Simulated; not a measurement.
Relaxed-ion elastic tensor of GdN (rock salt, Fm-3m) in GPa (Voigt order), the unnamed program at the PBE level (PAW); density 9.19 g/cm³, 15.47 Å³ per atom.

|  | 1 | 2 | 3 | 4 | 5 | 6 |
|---|---|---|---|---|---|---|
| 1 | 282 | 79.4 | 79.4 | 0.0 | 0.0 | 0.0 |
| 2 | 79.4 | 282 | 79.4 | 0.0 | 0.0 | 0.0 |
| 3 | 79.4 | 79.4 | 282 | 0.0 | 0.0 | 0.0 |
| 4 | 0.0 | 0.0 | 0.0 | 105 | 0.0 | 0.0 |
| 5 | 0.0 | 0.0 | 0.0 | 0.0 | 105 | 0.0 |
| 6 | 0.0 | 0.0 | 0.0 | 0.0 | 0.0 | 105 |

Problem. Is the crystal mechanically stable?

Solution. Yes: the smallest eigenvalue of C is 105 GPa.

Problem. Work out the Voigt, Reuss and Hill averages.

Solution. K_V = 147, K_R = 147, K_H = 147; G_V = 104, G_R = 104, G_H = 104 GPa.

Problem. Give Young's modulus, Poisson's ratio, Pugh's ratio and the universal anisotropy index.

Solution. E = 9KG/(3K + G) = 251 GPa; ν = 0.21; K/G = 1.42 (brittle by the Pugh limit of 1.75); A_U = 5G_V/G_R + K_V/K_R − 6 = 0.00.

Problem. Estimate the sound speeds and the Debye temperature.

Solution. v_l = √((K + 4G/3)/ρ) = 5570 m/s, v_t = √(G/ρ) = 3360 m/s, mean 3710 m/s; Θ = (h/k)(3n/4πV)^(1/3) v_m = 443 K.

The PBE relaxation kept the symmetry of its start. Magnetic state: ferromagnetic, chosen from 3 collinear starts compared on coarse meshes (ties went to the first, and starts can fall back to one state), not a proven ground state. The 4f shell is in the valence, and the state reached may lie above the lowest one. No Hubbard U is applied. As this level gives no gap, shear constants depend on the k-mesh and smearing (Fermi–Dirac, 0.1 eV here). Scalar-relativistic: spin–orbit coupling is off unless named, which matters more the heavier the elements.

Potentials: the later of the program's two PAW sets.
